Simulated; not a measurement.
hypothetical Ru (simple cubic)

```cif
data_Ru
_chemical_formula_sum 'Ru1'
_space_group_name_H-M_alt 'P 1'
_space_group_IT_number 1
_cell_length_a 2.51129
_cell_length_b 2.51129
_cell_length_c 2.51129
_cell_angle_alpha 90.000
_cell_angle_beta 90.000
_cell_angle_gamma 90.000
loop_
_space_group_symop_operation_xyz
  'x, y, z'
loop_
_atom_site_label
_atom_site_type_symbol
_atom_site_fract_x
_atom_site_fract_y
_atom_site_fract_z
_atom_site_occupancy
Ru1 Ru 0.00000 0.00000 0.00000 1
```

Equation-of-state scan: isotropic scaling of the cell above, V₀ being its volume. Symmetry pins the atoms to their sites.

All values below come from PBE (plane waves to 420 eV, PAW, scalar-relativistic). k mesh 18×18×18 (Γ-centred), Fermi-Dirac smearing 0.05 eV. The energy includes the smearing's −TS. Compression counts positive. Ru is run without spin polarisation. Ru was placed on the given prototype; in this space group it isn't among the measured cells at hand, so it is a hypothetical phase, unless it forms under other conditions; the measured ambient cells at hand have space group No. 194. Ru was relaxed with its symmetry unable to fall. ΔE is measured from the relaxed starting cell.

The scan covers V/V₀ from 0.940 to 1.060 in 9 points.

Problem. What is the fitted pressure derivative B₀′?

Solution. 4.7.

Problem. What bulk modulus B₀ follows from a third-order Birch-Murnaghan fit?

Solution. 221 GPa.

(A scan under strain: stresses follow from slopes of the energy per volume, elastic moduli from its curvatures.)
